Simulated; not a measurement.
The relaxed structure here is a generated cell of SiNi: the first start was made by placing the elements on the sites of a structure type, and the end was not matched to a known phase here, so it may be hypothetical. Known forms of SiNi include space group No. 62.

One stationary structure of SiNi. Space group P4/nmm (No. 129). Level of theory: PBEsol (plane waves to 420 eV, PAW, scalar-relativistic).

```cif
data_Ni2Si2
_chemical_formula_sum 'Si2 Ni2'
_space_group_name_H-M_alt 'P 1'
_space_group_IT_number 1
_cell_length_a 3.11728
_cell_length_b 3.11728
_cell_length_c 4.66674
_cell_angle_alpha 90.000
_cell_angle_beta 90.000
_cell_angle_gamma 90.000
loop_
_space_group_symop_operation_xyz
  'x, y, z'
loop_
_atom_site_label
_atom_site_type_symbol
_atom_site_fract_x
_atom_site_fract_y
_atom_site_fract_z
_atom_site_occupancy
Si1 Si 0.50000 0.00000 0.65683 1
Si2 Si 0.00000 0.50000 0.34317 1
Ni1 Ni 0.50000 0.00000 0.15639 1
Ni2 Ni 0.00000 0.50000 0.84361 1
```

- Volume per atom: 11.34 Å³
- Band gap: no gap (metallic)
- Density of states at the Fermi level: about 0.27 states/eV/atom (0.05 eV Fermi–Dirac broadening, 15×15×10 k-mesh)
- Shortest distances: Ni–Si 2.33 Å; Ni–Ni 2.64 Å; Si–Si 2.65 Å
- k-mesh: 15×15×10

No spin polarisation in the result. A magnetic state may lie lower.

The run could not lose the symmetry of its start, so the end can be a saddle point.

It was reached from a disturbed copy of a Fm-3m (No. 225) cell (rock salt type), against which it lies -0.51 eV/atom.
